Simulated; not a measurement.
LuTlTe₂:
```yaml
crystal:
  lattice:
    - [2.18705, 1.26270, 8.16187]
    - [-2.18705, 1.26270, 8.16187]
    - [0.00000, -2.52539, 8.16187]
  atoms:
    - { symbol: Lu, position: [0.50000, 0.50000, 0.50000] }
    - { symbol: Tl, position: [0.00000, 0.00000, 0.00000] }
    - { symbol: Te, position: [0.76385, 0.76385, 0.76385] }
    - { symbol: Te, position: [0.23615, 0.23615, 0.23615] }
```

Relaxed with r²SCAN. Special points in fractions of this cell's reciprocal vectors: Γ (0.000, 0.000, 0.000); T (0.500, 0.500, 0.500); H2 (0.817, 0.183, 0.500); H0 (0.500, -0.183, 0.183); L (0.500, 0.000, 0.000); S0 (0.341, -0.341, 0.000); S2 (0.659, 0.000, 0.341); F (0.500, 0.000, 0.500).

Question: List the band energies nearest the valence-band maximum at these points for the unnamed program at the r²SCAN level (PAW).

Answer: In eV from the valence-band maximum; about four levels below and three above (degenerate sets whole), none deeper than 8.9 eV; points with the same levels are listed once.

```csv
k,below,above
Γ,-2.45 -2.45 -1.99 -0.99 -0.99,1.93 1.93 2.05
T,-2.48 -2.48 -0.91 -0.91 0.00,1.90 1.90 1.94
H2,-3.33 -2.72 -2.71 -2.26,1.27 1.94 2.53
L,-3.36 -2.59 -1.97 -1.43,0.96 1.65 2.18
S0,-3.16 -3.04 -2.49 -2.32,1.34 1.93 2.57
F,-2.79 -2.42 -2.38 -2.23,0.96 1.20 3.07
```

Space group R-3m. The workflow started from a Materials Project entry (that database holds measured and hypothetical structures alike); the Crystallography Open Database copy checked does not list it. Whether it is the stable phase at ambient conditions was not checked. Symmetry was held in the r²SCAN relaxation; whether a distortion lowers the energy is not shown. Scalar-relativistic: spin–orbit coupling is off unless named, which matters more the heavier the elements.

Potentials: the later of the program's two PAW sets.
